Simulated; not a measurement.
**AcTlO₂ (NaFeO2-type structure)**

Method: PBE, scalar-relativistic; no spin polarisation; PAW, 600 eV, 8×8×8 k-mesh, Gaussian smearing of 0.05 eV. The datasets are the program's generated set soft_2.

```
CELL_PARAMETERS angstrom
1.94926 1.12541 6.45459
-1.94926 1.12541 6.45459
0.00000 -2.25081 6.45459
ATOMIC_POSITIONS crystal
Tl 0.50000 0.50000 0.50000
Ac 0.00000 0.00000 0.00000
O 0.27203 0.27203 0.27203
O 0.72797 0.72797 0.72797
```

The structure was built from a prototype; whether the compound forms in it isn't claimed.

The run above is the reference. The same cell was run again with other input settings; several of them aren't fit for production, so the rows show the settings' effect and aren't properties of the material.

| keys changed | outcome | ΔE (meV/atom) | P (GPa) | gap on the mesh (eV) | cell moment (μB) | largest force component (eV/Å) | SCF iterations | rough core-seconds | new warnings |
| --- | --- | --- | --- | --- | --- | --- | --- | --- | --- |
| none (reference) | converged | 0.0 | 0.0 | 2.02 | – | 0.007 | – | – | – |
| kpoints.mp_grid.grid: [8, 8, 8] → [3, 3, 3]; hamiltonian.dispersion: "d3bjatm" | converged | – | -2.6 | 2.68 | – | 0.076 | 8 | 2.3 | – |
| hamiltonian.pseudopotentials: {"kind": "paw", "source": "jth"}; hamiltonian.xc: "pbe" → "pbesol" | refused | – | – | – | – | – | 0 | 0.1 | – |
| basis.ecutwfc: 600 → "350 eV" | converged | 204.2 | -0.1 | 2.01 | – | 0.019 | 9 | 7 | cutoff below recommended |
| accuracy: "medium" | converged | 0.0 | 0.0 | 2.02 | – | 0.007 | 8 | 13 | – |
| kpoints.mp_grid.grid: [8, 8, 8] → [12, 12, 12]; scf.lower_state_search: "off" | converged | 0.0 | 0.0 | 2.02 | – | 0.007 | 8 | 40 | – |

These changes also left energy (to 0.1 meV/atom), pressure, gap, moment and forces as in the reference: scf.occupations.width: 0.05 → null; scf.occupations.method: "gaussian" → "tetrahedron"; scf.eigensolver.kind: "davidson"; basis.precision: "f64".

ΔE is the energy with the smearing extrapolated to zero. It is left out where the change alters the Hamiltonian or the spin treatment. The varied runs start from atomic densities (corrected by the program's trained start where that serves), with the default search for lower states unless a row changes it.

- Message for «hamiltonian.pseudopotentials: {"kind": "paw", "source": "jth"}; hamiltonian.xc: "pbe" → "pbesol"»: inconsistent input (hamiltonian.pseudopotentials.source, hamiltonian.xc, hamiltonian.pseudopotentials.xc_functional): this build's library has no table of `source: jth` for `kind: paw` and the PBEsol files: it has one for `kind: paw` and the PBE files, or for `kind: paw` and the LDA files. Leave `source` out

**Question.** What happens with these changes: kpoints.mp_grid.grid: [8, 8, 8] → [5, 5, 5]?

**Answer.** outcome converged, ΔE (meV/atom) 0.1, P (GPa) 0.0, gap on the mesh (eV) 2.40, largest force component (eV/Å) 0.009, SCF iterations 8, rough core-seconds 6.

**Question.** What happens with these changes: hamiltonian.xc: "pbe" → "pbesol"?

**Answer.** outcome converged, P (GPa) -3.5, gap on the mesh (eV) 1.93, largest force component (eV/Å) 0.108, SCF iterations 8, rough core-seconds 13.

The pair part of a dispersion correction pulls inward (a three-body part mostly pushes out), and in metals and ionic crystals with large ions it often overbinds.

1 further run (cut off, refused for memory, with changed atoms or starts, or in doubt) is left out.

Of the reference: Semilocal functionals underestimate band gaps, commonly by a third or more. No spin–orbit coupling, a notable omission for heavy elements.

Hardware used for the timed runs behind this: 2 threads of Arm Neoverse V2. The hosts were shared with other jobs. The program was a development build.
